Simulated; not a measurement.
WO₃ (ReO3 type), relaxed with LDA (plane waves, PAW): a = 3.7765 Å, b = 3.7765 Å, c = 3.7765 Å, α = 90.00°, β = 90.00°, γ = 90.00°.

| Item | Value |
|---|---|
| gap (eV) | 0.57 |
| B₀ by P(V) fit (GPa) | 260 |

Q: The same phase is relaxed and computed with HSE06 in the same code. What are the cell and these values now?

A: a = 3.783 Å, b = 3.783 Å, c = 3.783 Å, α = 90.00°, β = 90.00°, γ = 90.00°.

gap (eV): 1.75
B₀ by P(V) fit (GPa): 268

Standing as an ambient phase not checked: WO3, ReO3 type. Unstable at this level: WO3, ReO3 type with LDA. All cells were relaxed under the symmetry of their starts (and spin orders); stability against distortions was not tested throughout. Named crystals with no word on spin ran without spin polarisation. Spin–orbit coupling is left out wherever it is not named.

Potentials: the earlier of the program's two PAW sets. The files were generated under PBE; for other functionals the program regenerates the frozen cores, and for LDA and PBEsol the local potential too.

The program is a plane-wave DFT code.
